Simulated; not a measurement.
## Notes on K4ZnC2

```
Zn C K
1.0
     5.47644    0.00000    0.00000
    -2.73822    4.74274    0.00000
     0.00000   -3.16182    8.41222
Zn C K
1 2 4
Direct
  0.00000 0.00000 0.00000
  0.08450 0.16900 0.25350
  0.91550 0.83100 0.74650
  0.38940 0.77880 0.16820
  0.61060 0.22120 0.83180
  0.20860 0.41720 0.62580
  0.79140 0.58280 0.37420
```

Level: PBE, no spin polarisation; 420 eV; 6×6×6 Γ-centred mesh; gaussian occupations (width 0.0254 eV); the program, fixed geometry.

(1) Metal or insulator?

(2) Is it stable against the elements?

(3) Where is the largest force?

(4) What does the stress say?

(5) What do density and ELF say about some of the short contacts?

Origin: a known structure type with other elements, at an estimated volume, so it need not be a known compound. Caveats: many states at the Fermi level without spin polarisation, so a magnetic state may lie lower; atoms or cell far from equilibrium.

## Answers

(1) It is a metal, with about 7.7 states/eV a cell as the mean within 0.25 eV of the Fermi level, mostly C p (86 %).

(2) 1.00 eV an atom against the elements' usual phases (free molecules for gases, crystals otherwise, with no correction for O₂ or N₂), so at this geometry it isn't bound against them. Relaxing would lower it.

(3) The largest is on C3 (and as large on other atoms): 1.65 eV/Å, components (0.00, 0.00, 1.65). It makes 0° with the line to a nearest neighbour, Zn1 at 2.13 Å, pointing towards it.

(4) The pressure is -2.8 GPa (compression positive), so with the atoms held at these fractions the cell would first shrink; the forces are large, so a full relaxation may end otherwise. The principal stresses -6.3, -1.0, -1.0 GPa differ, so its shape would change too.

(5) Zn–C at 2.13 Å: least valence density 0.54 e/Å³ and ELF 0.48 there. K–C at 3.13 Å: least valence density 0.08 e/Å³ and ELF 0.05 there. K–Zn at 3.46 Å: least valence density 0.06 e/Å³ and ELF 0.07 there. Both are smooth PAW fields, read partly inside the augmentation spheres.

The run behind this (7 atoms in its input) took 60 s of wall time on one thread (processor not recorded). The program was a development build.
